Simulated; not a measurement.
TaF3 and the effect of the pressure

The cell as given:

Space group Pm-3m (No. 221). a = 3.901 Å, b = 3.901 Å, c = 3.901 Å, α = 90.00°, β = 90.00°, γ = 90.00°
```
atom  site  symmetry       x       y       z
  Ta    1a      m-3m  0.0000  0.0000  0.0000
   F    3d    4/mm.m  0.0000  0.0000  0.5000
```

Kept alike: task relaxation of cell and atoms; functional PBEsol; k mesh 5 × 5 × 5; occupations fermi-dirac, width 0.05 eV; no spin polarisation. Program: an electronic-structure code, built-in PAW, cutoff 420 eV. The mesh is that of the run's cell of 4 atoms. No spin-orbit coupling.

| pressure, P (GPa) | volume (Å³/atom) |
| --- | --- |
| 0 | 16.909 |
| 2 | 16.633 |
| 5 | 16.261 |
| 10 | 15.726 |
| 20 | ? |
| 30 | 14.218 |

The relaxations keep at least the cell's symmetry (Pm-3m). For a metal such a mesh leaves the last digits unconverged. The runs follow the start's structure, whether or not it is the stable one at these pressures. The program's relaxations hold a Pulay term in the stress (up to 0.7 GPa here). P is the pressure aimed at, which the runs meet within some hundredths to tenths of a GPa. All rows use potentials made for PBE.

Question: Fit the rows shown and predict the run at 20 GPa.

Answer: Murnaghan's form V = V0 (1 + B′P/B0)^(-1/B′) through the rows shown has V0 = 16.9083, B0 = 118.1 GPa and B′ = 4.17 (largest miss 0.0010); at P = 20 it gives 14.875 Å³/atom. The run gave: volume 14.882 Å³/atom.

Timing: 6 timed runs behind this (PBEsol cell relaxation; inputs of 4 atoms) took 2.3 to 6.2 s of wall time each (median 4.2 s), on 2 threads of Arm Neoverse V1 or Arm Neoverse V2. Launch command: `dft run input.yaml --threads 2 --pin off --max-ram 5632MiB --backend cpu --events-out ev --progress --plain --runs-dir out`. The hosts were shared, so the times are rough. The program was a development build.
